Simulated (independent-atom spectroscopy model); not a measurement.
Simulated ion backscattering from a thin film (Rutherford cross sections with L'Ecuyer screening, mean atomic weights, no energy loss or resonances); ideal resolution, and atoms about as light as the ion give no peak. Conditions: 2 MeV ⁴He ions, scattering angle 170°.

Q: Which composition gives this spectrum?

| energy (keV) | relative intensity |
| --- | --- |
| 505 | 1.2 |
| 1504 | 100.0 |
| 1834 | 77.0 |

In this model the signal per atom, relative to the largest, is 0.00530 for the peak at 505, 0.124 for the peak at 1504, 1.00 for the peak at 1834.

A. Fe₂₁W₂C₆
B. Fe₆W₆C
C. Fe₃W₃C
D. Fe₁₁W₂C₆

A: A. Assignments: 505 C, 1504 Fe, 1834 W. Intensity over signal per atom gives C 1.2/0.00530 ≈ 230, Fe 100.0/0.124 ≈ 810, W 77.0/1.00 ≈ 77, in the ratio 6 : 21 : 2.
